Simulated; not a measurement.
A starting guess for MgO:

```yaml
crystal:
  lattice:
    - [3.19861, 0.00000, 0.00000]
    - [-1.59931, 2.77008, 0.00000]
    - [0.00000, 0.00000, 4.45809]
  atoms:
    - { symbol: Mg, position: [0.00000, 0.00000, 0.00000] }
    - { symbol: Mg, position: [0.00000, 0.00000, 0.50000] }
    - { symbol: O, position: [0.33333, 0.66667, 0.25000] }
    - { symbol: O, position: [0.66667, 0.33333, 0.75000] }
```

Task: What pressure does PBEsol (plane waves, PAW) find here?

Result: -1.1 GPa.

Task: Cell and atoms are relaxed under the start's symmetry. What changes?

Result: The volume shrinks by 3.8 % and the energy changes by -433 meV/atom; space group P6_3/mmc. Structure at the end of this first relaxation, on a 9×9×6 k-mesh:
```yaml
crystal:
  lattice:
    - [2.92892, 0.00000, 0.00000]
    - [-1.46446, 2.53652, 0.00000]
    - [0.00000, 0.00000, 5.11275]
  atoms:
    - { symbol: Mg, position: [0.00000, 0.00000, 0.00000] }
    - { symbol: Mg, position: [0.00000, 0.00000, 0.50000] }
    - { symbol: O, position: [0.33333, 0.66667, 0.25000] }
    - { symbol: O, position: [0.66667, 0.33333, 0.75000] }
```

A made-up cell: these elements were put on the sites of a structure type; the Crystallography Open Database copy checked does not list it. It is not the phase usual at ambient conditions (space group No. 225). Symmetry was held in the PBEsol relaxation; its stability against distortions is not shown here.

Potentials: the later of the program's two PAW sets.
